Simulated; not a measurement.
A generated cell, not matched to a known phase here, of CuAu3: Pmmm (No. 47), oP4; a = 2.8742 Å, b = 2.8860 Å, c = 7.5297 Å, α = 90.00°, β = 90.00°, γ = 90.00°; Au 1a (0.000, 0.000, 0.000); Au 2t (0.500, 0.500, 0.274); Cu 1c (0.000, 0.000, 0.500). Calculation: PBEsol (plane waves to 420 eV, PAW, scalar-relativistic). Element references, the lowest calculated here: Au (Fm-3m), Cu (Fm-3m).

Total energies (eV/atom, σ → 0; comparable only within this code, potentials and settings):

```csv
phase,E (eV/atom)
CuAu3 (Pmmm),-11402.549
Au (Fm-3m),-13007.100
Cu (Fm-3m),-6588.774
```

Problem. What is the formation energy of this Pmmm form of CuAu3 from the elements?

Solution. E_f = -11402.549 − [1 × (-6588.774) + 3 × (-13007.100)] / 4 = -0.03 eV/atom (-0.1 eV per formula unit).

A lower structure of this composition may exist.

Static energies, no anion corrections, no zero-point energy. Values are rounded to 0.01 eV/atom. Not shown to be the ambient phase of their composition (a lower form may be missing, and a cell relaxed within its start's symmetry can be a saddle point): CuAu3 (Pmmm). Spin-orbit coupling is missing from these energies, which matters for elements this heavy. The compounds carry no spin polarisation.
